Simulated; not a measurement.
Question: InN (rock salt, space group No. 225) is relaxed with PBE (plane waves, PAW). What lattice parameters of the conventional cell result?

Answer: a = 4.707 Å.

Question: Is it a metal or does it have a gap at this level?

Answer: No gap at this level.

Space group Fm-3m (rock salt). This is a known high-pressure phase of the composition, computed here at zero pressure and temperature. Symmetry was held in the PBE relaxation; its stability against distortions is not shown here. Its formation energy is positive at this level, so the cell may be metastable or incomplete. Spin–orbit coupling is left out wherever it is not named.

Potentials: the later of the program's two PAW sets.
